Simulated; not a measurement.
SiC:
```xyz
2
Lattice="0.0000 2.0167 2.0167 2.0167 0.0000 2.0167 2.0167 2.0167 0.0000" Properties=species:S:1:pos:R:3 pbc="T T T"
Si     0.0000     0.0000     0.0000
C      2.0167     2.0167     2.0167
```

Relaxed with PBEsol. Special points in fractions of this cell's reciprocal vectors: Γ (0.000, 0.000, 0.000); X (0.500, 0.000, 0.500); U (0.625, 0.250, 0.625); K (0.375, 0.375, 0.750); L (0.500, 0.500, 0.500); W (0.500, 0.250, 0.750).

Problem. List the band energies nearest the Fermi level at these points for PBEsol (plane waves, PAW).

Solution. In eV from the Fermi level; about four levels below and three above (degenerate sets whole), none deeper than 8.9 eV; … stands for higher levels left out; points with the same levels are listed once.

| k | below | above |
|---|---|---|
| Γ | – | 0.05 0.05 0.05 |
| X | -4.32 -4.32 -0.81 | 2.41 … |
| U | -8.44 -3.49 | 1.25 7.52 … |
| L | -1.03 -1.03 | 5.32 5.32 … |
| W | -8.00 -8.00 -7.13 | 4.75 8.04 … |

Space group Fm-3m (rock salt). This is a known high-pressure phase of the composition, computed here at zero pressure and temperature. The PBEsol relaxation kept the symmetry of its start; of distortions, only those at the zone centre were tested. Its formation energy is positive at this level, so the cell may be metastable or incomplete.

Potentials: the earlier of the program's two PAW sets. The files were generated under PBE; for other functionals the program regenerates the frozen cores, and for LDA and PBEsol the local potential too.
